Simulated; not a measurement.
In LDA (plane waves, PAW), ScBi in the rock salt structure (Fm-3m) relaxes to a = 5.874 Å. Sc has 6 nearest neighbours from 2.94 Å (octahedral); Bi has 6 nearest neighbours from 2.94 Å (octahedral). Its formation energy from the elements is -779 meV/atom, with no fitted shifts.

Electronic character: metallic (no gap).

An equation-of-state fit gives a bulk modulus of 69.6 GPa. The relaxed-ion elastic constants in GPa are C11 = 163, C12 = 23.1, C44 = 21.6. The elastic constants imply a Debye temperature near 233 K. The highest mode at Γ lies at 203 cm⁻¹.

The workflow started from a Materials Project entry (that database holds measured and hypothetical structures alike); the Crystallography Open Database copy checked does not list it. With Sc and Bi taken as one species the cell has the higher symmetry Pm-3m, so it may be an ordered model of a mixed-site phase. Whether it is the stable phase at ambient conditions was not checked. The cell was relaxed with LDA under the symmetry of its start; of distortions, only those at the zone centre were tested. The run is not spin-polarised. As this level gives no gap, shear constants depend on the k-mesh and smearing (Fermi–Dirac, 0.1 eV here). As this level gives no gap, phonon frequencies hold no LO–TO term and depend on the k-mesh and smearing (Fermi–Dirac, 0.1 eV here). The references are the lowest solids computed at this level, not always the standard phases. Spin–orbit coupling is left out wherever it is not named.

Potentials: the later of the program's two PAW sets.
